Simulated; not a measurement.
NaCuO2:
```xyz
4
Lattice="3.1940 1.3646 0.0000 -3.1940 1.3646 0.0000 -3.1071 0.0000 5.2224" Properties=species:S:1:pos:R:3 pbc="T T T"
Na    -1.5536     0.0000     2.6112
Cu     0.0000     0.0000     0.0000
O     -0.2701     1.3646     1.1856
O     -2.8370     1.3646     4.0368
```

Relaxed with r²SCAN. Special points in fractions of this cell's reciprocal vectors: Γ (0.000, 0.000, 0.000); C (0.312, 0.312, 0.000); C2 (-0.312, 0.688, 0.000); Y2 (-0.500, 0.500, 0.000); M2 (-0.500, 0.500, 0.500); D (-0.279, 0.721, 0.500); D2 (0.279, 0.279, 0.500); A (0.000, 0.000, 0.500); L2 (0.000, 0.500, 0.500); V2 (0.000, 0.500, 0.000).

List the band energies nearest the valence-band maximum at these points for r²SCAN in a plane-wave PAW code.

In eV from the valence-band maximum; about four levels below and three above (degenerate sets whole), none deeper than 8.9 eV; … stands for higher levels left out; points with the same levels are listed once.

```tsv
k	below	above
Γ	-1.85 -1.39 -0.98 -0.08	2.24 …
C	-2.05 -1.62 -1.02 -0.66	1.32 …
Y2	-1.77 -1.57 -1.23 -0.33	2.28 …
M2	-1.52 -1.20 -1.16 -0.44	2.21 …
D	-2.51 -1.75 -1.04 -0.38	1.65 …
A	-1.81 -1.69 -1.47 0.00	2.33 …
L2	-2.61 -1.64 -1.29 -0.07	1.59 …
V2	-2.62 -1.67 -1.26 -0.07	1.64 …
```

Space group C2/m. The workflow started from a Materials Project entry (that database holds measured and hypothetical structures alike); the Crystallography Open Database files this formula in space group No. 12, but the cells were not matched. Its standing as an ambient phase is unchecked. Symmetry was held in the r²SCAN relaxation; of distortions, only those at the zone centre were tested. The run is not spin-polarised. No Hubbard U is applied.

Potentials: the later of the program's two PAW sets.
